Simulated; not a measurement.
Each is relaxed and computed with plane-wave PAW LDA. Which alone has an imaginary phonon mode on a q-mesh?
A) SiO2, P4_12_12 (Si on 4a, O on 8b)
B) SiGeO3, P4mm (Si on 1b, Ge on 1a, O on 2c, O on 1b)
C) CaO, P6_3/mmc (Ca on 2d, O on 2c)
D) CeO2, fluorite

B, SiGeO3, P4mm (Si on 1b, Ge on 1a, O on 2c, O on 1b). SiGeO3: gap 1.63 eV (indirect), lowest mode -182 cm⁻¹; SiO2: gap 5.55 eV (direct), lowest mode 0 cm⁻¹; CeO2: gap 2.02 eV (indirect), lowest mode 0 cm⁻¹; CaO: gap 3.22 eV (direct), lowest mode 0 cm⁻¹. Typed or built starts, not in the databases checked: SiGeO3, P4mm (Si on 1b, Ge on 1a, O on 2c, O on 1b). Not the usual ambient phase: SiO2, P4_12_12 (cristobalite; quartz is the usual one); CaO, P6_3/mmc (Ca on 2d, O on 2c). Unstable at this level: SiGeO3, P4mm (Si on 1b, Ge on 1a, O on 2c, O on 1b). All cells were relaxed under the symmetry of their starts (and spin orders); stability against distortions was tested only by phonons on coarse q-meshes. Rows with no word on spin ran without spin polarisation. No Hubbard U is applied. Scalar-relativistic: spin–orbit coupling is off unless named, which matters more the heavier the elements.

Potentials: the later of the program's two PAW sets.
